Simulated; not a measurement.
**Computed properties of Ni**

Ni:
```xyz
2
Lattice="2.4477 0.0000 0.0000 -1.2238 2.1197 0.0000 0.0000 0.0000 4.0162" Properties=species:S:1:pos:R:3 pbc="T T T"
Ni     0.0000     1.4132     1.0041
Ni     1.2238     0.7066     3.0122
```
The run is spin-polarised; directions of the spins, atom by atom: ↑ ↑.

Space group P6_3/mmc (No. 194), hcp (Mg type); conventional cell a = b = 2.4477 Å, c = 4.0162 Å, α = β = 90.00°, γ = 120.00°.

Method: PBEsol (plane waves, PAW). The cell and atoms are relaxed at this level. Other levels are named where they apply.

**Cell and energy**

* **Volume per atom**: 10.42 Å³
* **Density**: 9.35 g/cm³

**Electronic structure**

Electronic character: metallic (no gap)
Density of states at the Fermi level: 2.1 states/eV per atom (mean over ±0.08 eV)

**Magnetism**

- Magnetic order = ferromagnetic
- Net moment = 0.64 μB per atom

**Mechanics**

- Bulk modulus (Birch–Murnaghan fit): 227 GPa
- Pressure derivative B′: 4.8
- Elastic constants (relaxed ions, GPa): C11 = 370, C12 = 172, C13 = 141, C33 = 402, C44 = 66.2
- Mechanical stability: stable (all eigenvalues of C positive)
- Hill bulk and shear moduli: 228 and 89.2 GPa
- Young's modulus: 237 GPa
- Poisson's ratio: 0.33
- Debye temperature from the elastic constants: 472 K

The workflow started from a Materials Project entry (that database holds measured and hypothetical structures alike); the Crystallography Open Database files this formula in space group No. 194, but the cells were not matched. It is not the phase usual at ambient conditions (space group No. 225). The PBEsol relaxation kept the symmetry of its start; its stability against distortions is not shown here. Magnetic state: ferromagnetic, chosen from 5 collinear starts compared on coarse meshes (ties went to the first, and starts can fall back to one state), not a proven ground state. As this level gives no gap, shear constants depend on the k-mesh and smearing (Fermi–Dirac, 0.1 eV here). Axis ratios of metals converge slowly with the k-mesh, so a and c are less sure than the volume. On the denser mesh and wider smearing of the elastic run this cell carries a stress of 0.5 GPa.

Potentials: the earlier of the program's two PAW sets. The files were generated under PBE; for other functionals the program regenerates the frozen cores, and for LDA and PBEsol the local potential too.
